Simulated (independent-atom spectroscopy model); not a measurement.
## X-ray reflectivity of Pd / MgO

Model calculation of the specular X-ray reflectivity by Parratt recursion with Névot-Croce roughness and Henke factors; no beam divergence or background; θ is the grazing angle of incidence, not 2θ. Photon energy 8047.8 eV; layers from the top.

```tsv
layer	density (g/cm³)	thickness (nm)	roughness of its top (nm)
Pd	11.07	19.6	0.94
MgO	3.58	substrate	0.6
```

(θ (°), log₁₀ R): (0.100, -0.02), (0.150, -0.03), (0.200, -0.04), (0.250, -0.05), (0.300, -0.07), (0.350, -0.10), (0.400, -0.16), (0.450, -0.34), (0.500, -1.17), (0.550, -1.03), (0.600, -1.51), (0.650, -2.24), (0.700, -1.73), (0.750, -1.97), (0.800, -3.05), (0.850, -2.64), (0.900, -2.37), (0.950, -2.72), (1.000, -4.25), (1.050, -3.25), (1.100, -2.98), (1.150, -3.28), (1.200, -4.61), (1.250, -3.95), (1.300, -3.56), (1.350, -3.75), (1.400, -4.58), (1.450, -4.70), (1.500, -4.15), (1.550, -4.21), (1.600, -4.72), (1.650, -5.24), (1.700, -4.76), (1.750, -4.70), (1.800, -5.00), (1.850, -5.48), (1.900, -5.35), (1.950, -5.22), (2.000, -5.38), (2.050, -5.72)

The reflectivity stays below one half from 0.45° on. Away from its ends the grid shows 8 minima deeper than 0.02 in log₁₀ R, and log₁₀ R is -5.7 at 2.05°.
